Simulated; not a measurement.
An input:

Input:
```yaml
crystal:
  lattice:
    - [0.0, 2.2491704576, 2.2491704576]
    - [2.2491704576, 0.0, 2.2491704576]
    - [2.2491704576, 2.2491704576, 0.0]
  atoms:
    - { symbol: N, position: [0.25, 0.25, 0.25] }
    - { symbol: Ga, position: [0.0, 0.0, 0.0] }
kpoints:
  mp_grid: { grid: [11, 11, 11] }
basis: { xc_grid: 2 }
hamiltonian:
  xc: pbesol
  pseudopotentials: { kind: paw }
scf:
  occupations: { method: gaussian, width: 0.01 }
relax:
  f_tol: 0.002
  max_steps: 60
  cell: { stress_tol: 0.03 }
output: { eigenvalues: true }
```

Question: How many symmetry operations and irreducible k-points will the run report?

Answer: 24 operations, 56 of 1331 k-points.

Question: With a cutoff of 420 eV, how many plane waves at Γ?

Answer: 459.

It took around 8 core-seconds (rough) on shared server cores.

Space group F-43m (zinc blende). The cell was relaxed with PBEsol under the symmetry of its start.

Potentials: the later of the program's two PAW sets.

The program is a plane-wave DFT code.
